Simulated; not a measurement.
Input file for the program:

Input:
```yaml
crystal:
  lattice:
    - [0.0, 2.7059923398, 2.7059923398]
    - [2.7059923398, 0.0, 2.7059923398]
    - [2.7059923398, 2.7059923398, 0.0]
  atoms:
    - { symbol: Li, position: [0.0, 0.0, 0.0] }
    - { symbol: Br, position: [0.5, 0.5, 0.5] }
kpoints:
  mp_grid: { grid: [9, 9, 9] }
basis: { xc_grid: 2 }
hamiltonian:
  xc: pbesol
  pseudopotentials: { kind: paw }
scf:
  occupations: { method: gaussian, width: 0.01 }
relax:
  f_tol: 0.002
  max_steps: 60
  cell: { stress_tol: 0.015 }
output: { eigenvalues: true }
```

Output (shortened):

```
Pseudopotential: Li, paw, valence charge 3
Pseudopotential: Br, paw, valence charge 7
Functional definition: PBEsol
Crystal: 2 atoms, lattice volume = 39.629 Å³
Basis set: ecut = 420 eV, 749 PW (Γ), exchange–correlation on 54×54×54 points (8 copies of the dense FFT grid, shifted against one another)
Bands: 9, of which v1, the nominal top of the filled ones, is band 5 counted from 1 (4 counted from 0)
Symmetry: 48 space group operations
Space group: Fm-3m (ITA 225), of the structure as read, at distance tolerance 3.4e-5 Å
k-points: 35 of 729
SCF iter   1: F=—  HF=-2942.588263 eV  |F-HF|=—  |Δ(HF+E_count)|=         —  Δρ=2.25e-3  dr2=2.58e-3  ethr=1.77e-3  ⟨swp⟩=7.3  Hψ=2383  notcnv=0
preconditioner: auto → none
SCF iter   2: F=—  HF=-2942.587311 eV  |F-HF|=—  |Δ(HF+E_count)|=   9.52e-4  Δρ=9.08e-4  dr2=2.43e-4  ethr=2.58e-5  ⟨swp⟩=2.3  Hψ=874  notcnv=0
SCF iter   3: F=—  HF=-2942.587270 eV  |F-HF|=—  |Δ(HF+E_count)|=   4.05e-5  Δρ=1.95e-4  dr2=9.69e-6  ethr=2.43e-6  ⟨swp⟩=2.0  Hψ=603  notcnv=0
SCF iter   4: F=—  HF=-2942.587274 eV  |F-HF|=—  |Δ(HF+E_count)|=   4.27e-6  Δρ=2.76e-5  dr2=1.90e-7  ethr=9.69e-8  ⟨swp⟩=2.0  Hψ=490  notcnv=0
iter 5 did not close the SCF: its close was put off for the readings that it lacked (scf_convergence_deferred on its scf_iter line)
SCF iter   5: F=-2942.587275 eV  HF=-2942.587275 eV  |F-HF|=2.08e-10  |Δ(HF+E_count)|=   1.55e-7  Δρ=1.76e-6  dr2=9.26e-10  ethr=1.90e-9  ⟨swp⟩=2.9  Hψ=530  notcnv=0
SCF iter   6: F=-2942.587275 eV  HF=-2942.587275 eV  |F-HF|=4.32e-11  |Δ(HF+E_count)|=  7.09e-11  Δρ=3.13e-7  dr2=6.86e-11  ethr=9.26e-12  ⟨swp⟩=2.0  Hψ=990  notcnv=0
SCF 1 converged in 6 iterations: F = -2942.587275 eV  dr2 = 6.86e-11
relax step   1: F+E_penalty+E_count = -2942.58727460 eV  Δ(F+E_penalty+E_count) = +0.000e0 eV  max|allowed force component| = 0.0 eV/Å  Δτ_max = 0.0000 Å  P = -0.017 GPa  Ω = 39.629 Å³  (6 SCF iters, dr2 threshold 1.00e-7 eV, accepted)
Crystal: 2 atoms, lattice volume = 39.607 Å³
iter 1 solved again at ethr=8.97e-10 eV; its pass at ethr=3.10e-3 eV (dr2=8.97e-8 eV) is discarded
SCF iter   1: F=—  HF=-2942.587279 eV  |F-HF|=—  |Δ(HF+E_count)|=         —  Δρ=1.11e-5  dr2=8.52e-8  ethr=8.97e-10  ⟨swp⟩=3.6  Hψ=2828  notcnv=0
preconditioner: auto → none
SCF iter   2: F=—  HF=-2942.587278 eV  |F-HF|=—  |Δ(HF+E_count)|=   9.78e-7  Δρ=4.91e-6  dr2=1.23e-8  ethr=8.52e-10  ⟨swp⟩=2.1  Hψ=478  notcnv=0
SCF iter   3: F=—  HF=-2942.587278 eV  |F-HF|=—  |Δ(HF+E_count)|=   5.28e-9  Δρ=1.13e-6  dr2=7.08e-10  ethr=1.23e-10  ⟨swp⟩=1.7  Hψ=399  notcnv=0
SCF iter   4: F=-2942.587278 eV  HF=-2942.587278 eV  |F-HF|=5.00e-12  |Δ(HF+E_count)|=  2.44e-10  Δρ=1.43e-7  dr2=5.21e-12  ethr=6.82e-12  ⟨swp⟩=4.9  Hψ=989  notcnv=0
SCF 2 converged in 4 iterations: F = -2942.587278 eV  dr2 = 5.21e-12
relax step   2: F+E_penalty+E_count = -2942.58727761 eV  Δ(F+E_penalty+E_count) = -3.010e-6 eV  max|allowed force component| = 0.0 eV/Å  Δτ_max = 0.0000 Å  P = -0.001 GPa  Ω = 39.607 Å³  energy of the carried Pulay correction = +1.836e-6 eV  (4 SCF iters, dr2 …
Crystal: 2 atoms, lattice volume = 39.607 Å³
iter 1 solved again at ethr=2.87e-5 eV; its pass at ethr=3.10e-3 eV (dr2=2.87e-3 eV) is discarded
SCF iter   1: F=—  HF=-2942.587275 eV  |F-HF|=—  |Δ(HF+E_count)|=         —  Δρ=6.73e-6  dr2=6.58e-9  ethr=2.87e-5  ⟨swp⟩=2.3  Hψ=3048  notcnv=0
preconditioner: auto → none
SCF iter   2: F=—  HF=-2942.587276 eV  |F-HF|=—  |Δ(HF+E_count)|=   1.21e-6  Δρ=3.97e-6  dr2=3.83e-9  ethr=6.58e-11  ⟨swp⟩=4.2  Hψ=816  notcnv=0
SCF iter   3: F=—  HF=-2942.587276 eV  |F-HF|=—  |Δ(HF+E_count)|=  6.36e-10  Δρ=2.44e-6  dr2=1.01e-9  ethr=3.83e-11  ⟨swp⟩=1.5  Hψ=367  notcnv=0
SCF iter   4: F=—  HF=-2942.587276 eV  |F-HF|=—  |Δ(HF+E_count)|=  3.55e-11  Δρ=1.57e-6  dr2=3.35e-10  ethr=1.01e-11  ⟨swp⟩=1.0  Hψ=315  notcnv=0
SCF iter   5: F=—  HF=-2942.587276 eV  |F-HF|=—  |Δ(HF+E_count)|=  6.05e-11  Δρ=5.44e-7  dr2=3.61e-11  ethr=3.35e-12  ⟨swp⟩=2.0  Hψ=428  notcnv=0
SCF iter   6: F=—  HF=-2942.587276 eV  |F-HF|=—  |Δ(HF+E_count)|=  9.55e-12  Δρ=3.82e-7  dr2=2.04e-11  ethr=1.00e-12  ⟨swp⟩=1.0  Hψ=315  notcnv=0
SCF iter   7: F=—  HF=-2942.587276 eV  |F-HF|=—  |Δ(HF+E_count)|=  3.64e-12  Δρ=2.03e-7  dr2=5.74e-12  ethr=1.00e-12  ⟨swp⟩=1.0  Hψ=315  notcnv=0
SCF iter   8: F=-2942.587276 eV  HF=-2942.587276 eV  |F-HF|=4.55e-13  |Δ(HF+E_count)|=  3.18e-12  Δρ=9.48e-8  dr2=1.24e-12  ethr=1.00e-12  ⟨swp⟩=5.0  Hψ=1060  notcnv=0
SCF 3 converged in 8 iterations: F = -2942.587276 eV  dr2 = 1.24e-12
relax step   3: F+E_penalty+E_count = -2942.58727626 eV  Δ(F+E_penalty+E_count) = +1.347e-6 eV  max|allowed force component| = 0.0 eV/Å  Δτ_max = 0.0000 Å  P = -0.001 GPa  Ω = 39.607 Å³  stress off target by 6.87e-4 GPa  SCF on the basis re-selected at this …
basis re-selected at this cell: Δ(F+E_penalty+E_count) = +1.347e-6 eV, ΔP = +0.000 GPa vs the last step
the relaxation is at rest under the 48 symmetry operations that the run kept from its start: a minimum is not shown …
SCF converged after 8 iterations
Free energy (F): -2942.587276 eV
Harris-Foulkes:  -2942.587276 eV  (|F-HF|=4.55e-13)
Internal energy: -2942.587276 eV  (E = F + TS)
E sigma→0 (E₀):  -2942.587276 eV
Fermi energy:    4.895323 eV
--- Per-component energies (eV) ---
  E_band       = -98.113994
  E_kinetic    = 155.987335
  E_local      = -302.519266  (includes V_loc(G=0)·N_el)
  E_nonlocal   = 37.530931
  E_hartree    = 76.514897
  E_xc         = -273.033414
  E_vxc        = -118.760024  (∫ρ·V_xc dr)
  E_paw        = -2222.426786  (= ΣΔE_a)
  E_vpaw       = -23.382791  (= ΣTr[D̂ρ^β])
  E_aug_tail   = 0.000018  (compensation charges beyond the density's cutoff)
  E_ewald      = -414.733263
  E_core_change = 0.092270  (= ΣΔE_core)
  E_smearing   =  0.000000  (= −TS)
  E_closure    = 0.000000  (closes the sum)
  Σ components = -2942.587276   (vs F -2942.587276, Δ=0.00e0)
  [band-id]    e_kinetic+e_local+e_nonlocal+2·e_hartree+e_vxc+e_vpaw+e_augmentation_tail = -98.114002   (vs E_band -98.113994, Δ=-7.66e-6)
--- Forces (eV/Å), atoms counted from 1 ---
  atom   1  Li     0.00000000     0.00000000     0.00000000
  atom   2  Br     0.00000000     0.00000000     0.00000000
  max |Σ_I F_I| component: 0.0 eV/Å
--- Stress (GPa, compression-positive) ---
       -0.000687       0.000000       0.000000
        0.000000      -0.000687       0.000000
        0.000000       0.000000      -0.000687
  P = ⅓ Tr σ = -0.0007 GPa (-0.007 kbar)
--- Band table (eV; the first three rows and the last of 35) ---
  k-point 0: bands = ["-41.2314", "-11.2337", "2.4017", "2.4017", "2.4017", "7.3877", "12.8414", "12.8414", "12.8414"]
  k-point 1: bands = ["-41.2312", "-11.1767", "1.8775", "2.3637", "2.3637", "7.8422", "12.1869", "12.7870", "12.7870"]
  k-point 2: bands = ["-41.2308", "-11.0260", "0.8334", "2.2728", "2.2728", "8.3452", "11.8251", "11.8251", "12.0293"]
  k-point 34: bands = ["-41.2295", "-10.4942", "-0.1253", "0.2382", "1.2338", "10.3020", "10.8885", "11.4391", "12.6172"]
--- Relaxed structure (2 steps of the walk, 2 accepted, 1 SCFs on fresh bases) ---
  F+E_penalty+E_count = -2942.58727626 eV   max|allowed force component| = 0.0 eV/Å   (the final SCF, on the basis selected at the relaxed cell)
  cell:  # Å, volume = 39.6069 Å³
    - [0.0, 2.7054960123409346, 2.7054960123409346]
    - [2.7054960123409346, 0.0, 2.7054960123409346]
    - [2.7054960123409346, 2.7054960123409346, 0.0]
  atoms:
    - { symbol: Li, position: [0.0, 0.0, 0.0] }
    - { symbol: Br, position: [0.5, 0.5, 0.5] }
```

Cost: around 4 core-seconds (rough) on shared cores.

The PBEsol relaxation kept the symmetry of its start. Scalar-relativistic: spin–orbit coupling is off unless named, which matters more the heavier the elements.

Potentials: the later of the program's two PAW sets.

The program is a plane-wave DFT code.
